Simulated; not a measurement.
KLuS$_{2}$:
```xyz
4
Lattice="1.9545 1.1284 7.2370 -1.9545 1.1284 7.2370 0.0000 -2.2569 7.2370" Properties=species:S:1:pos:R:3 pbc="T T T"
Lu     0.0000     0.0000    10.8554
K      0.0000     0.0000     0.0000
S      0.0000     0.0000     5.0676
S      0.0000     0.0000    16.6433
```

Relaxed with PBEsol. Special points in fractions of this cell's reciprocal vectors: Γ (0.000, 0.000, 0.000); T (0.500, 0.500, 0.500); H2 (0.817, 0.183, 0.500); H0 (0.500, -0.183, 0.183); L (0.500, 0.000, 0.000); S0 (0.341, -0.341, 0.000); S2 (0.659, 0.000, 0.341); F (0.500, 0.000, 0.500).

List the band energies nearest the valence-band maximum at these points for DFT-PBEsol with spin–orbit coupling with PAW potentials.

In eV from the valence-band maximum; about four levels below and three above (degenerate sets whole), none deeper than 8.9 eV; points with the same levels are listed once.

```json
[
 {"k": "Γ", "below": "-0.09 -0.09 0.00 0.00", "above": "3.41 3.41 3.55 3.55"},
 {"k": "T", "below": "-0.21 -0.21 -0.12 -0.12", "above": "3.55 3.55 3.64 3.64"},
 {"k": "H2", "below": "-1.52 -1.52 -1.48 -1.48", "above": "3.65 3.65 4.42 4.42"},
 {"k": "L", "below": "-1.39 -1.39 -1.00 -1.00", "above": "2.53 2.53 4.58 4.58"},
 {"k": "S0", "below": "-1.53 -1.53 -1.49 -1.49", "above": "3.68 3.68 4.56 4.56"},
 {"k": "F", "below": "-1.04 -1.04 -0.87 -0.87", "above": "2.05 2.05 4.80 4.80"}
]
```

Space group R-3m. The workflow started from an entry of the Crystallography Open Database (COD, 301 K). Its standing as an ambient phase is unchecked. Symmetry was held in the PBEsol relaxation; of distortions, only those at the zone centre were tested.

Potentials: the later of the program's two PAW sets.
